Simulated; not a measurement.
Surface loss at microwave frequencies, Drude damping in the near infrared and electronic heat conduction all follow from the resistivity and the plasma energy of a metal.

The reference row is fcc Ag. Frequency 30 GHz, photon energy 0.8 eV, T = 300 K, Lorenz number 2.44×10⁻⁸ WΩ/K². All rows are cubic metals, run without spin polarisation.

Computed with a plane-wave PAW program. resistivity, plasma energy, N(E_F): LDA, Boltzmann equation with harmonic phonons, 300 K, mean over directions.

Spin–orbit coupling is left out unless named.

Working rules: R_s = √(πfμ₀ρ) = 6.283 mΩ × √(f ρ); ħγ = ħε₀ω_p²ρ = 0.1345 meV × (ħω_p)² ρ; quality = ω/γ; κ_e = L₀T/ρ = 732/ρ.

```csv
crystal,ρ (μΩ·cm),ħω_p (eV),N(E_F) (states/eV/atom),surface resistance (mΩ),damping ħγ (meV),Drude quality,electronic κ (W/(m·K))
"fcc Ag, reference",1.6,9.4,0.26,44,19.0,42,460
fcc Au,2.3,9.0,0.28,…,…,…,…
TiN (rock salt),13,8.0,0.39,…,…,…,…
fcc Ir,4.2,10.9,0.87,71,67.1,12,170
RuAl (CsCl type),6.4,8.0,0.77,87,55.1,15,110
```

Task: Fill in the missing entries.

Result: 
- fcc Au: R_s = 6.283 × √(30 × 2.3) = 52 mΩ; ħγ = 0.1345 × 9.0² × 2.3 = 25.1 meV; Drude quality: 800/25.1 = 32; κ_e = 732/2.3 = 320 W/(m·K).
- TiN: R_s = 6.283 × √(30 × 13) = 120 mΩ; ħγ = 0.1345 × 8.0² × 13 = 112 meV; Drude quality: 800/112 = 7.1; κ_e = 732/13 = 56 W/(m·K).

In order of Drude quality, highest first: fcc Ag (42 ± 7.9), fcc Au (32 ± 6.0), RuAl (15 ± 2.8) ≈ fcc Ir (12 ± 2.2), TiN (7.1 ± 1.3). The ± follows from allowances picked for this note (resistivity 12 %, plasma energy 4 %, 12 % for the model), carried to first order and added in quadrature; ≈ joins neighbours closer than their two ± added in quadrature. At the edge of that rule, so that a last digit could turn the call: fcc Ag and fcc Au. 0 of the 4 others clearly beat the reference on this figure.

Only phonon scattering is included, so films lose more. Interband absorption, often the larger optical loss, is outside the Drude quality. Resistivities move by up to 12 % from half the mesh. The rows are a sample of cubic metals; oxides, V to Ni (no spin in these runs) and Tl, Pb, Bi were not drawn. Limits of the draw: cubic metals without O, V to Ni, Tl, Pb or Bi. As a rule kept out of such tables: 4f compounds, open-shell compounds run without a Hubbard term, cells found unstable in the tests at hand, cells close to a higher symmetry, and runs set to a pressure or over 12 % in volume from the crystal's fullest run.
